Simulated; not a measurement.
According to PBE in a plane-wave PAW code, NaCuO₂ in the monoclinic phase (C2/m; Na on 2c, O on 4i, Cu on 2a) relaxes to a = 6.665 Å, b = 2.771 Å, c = 6.122 Å, β = 120.3°. Cu has 4 nearest neighbours from 1.85 Å (square planar). Against the elements it lies at -0.97 eV/atom, with no fitted shifts.

The Kohn–Sham gap is 0.48 eV (indirect). The electron mass is 0.45, 0.69, 3.6 mₑ (principal values). The hole mass is 1.8, 3.0, 22 mₑ (principal values).

The bulk modulus is 49.4 GPa.

The workflow started from an entry of the Crystallography Open Database (COD). Whether it is the stable phase at ambient conditions was not checked. Symmetry was held in the PBE relaxation; whether a distortion lowers the energy is not shown. The run is not spin-polarised. No Hubbard U is applied. The references are the lowest solids computed at this level, not always the standard phases (solids in place of the gases).

Potentials: the later of the program's two PAW sets.
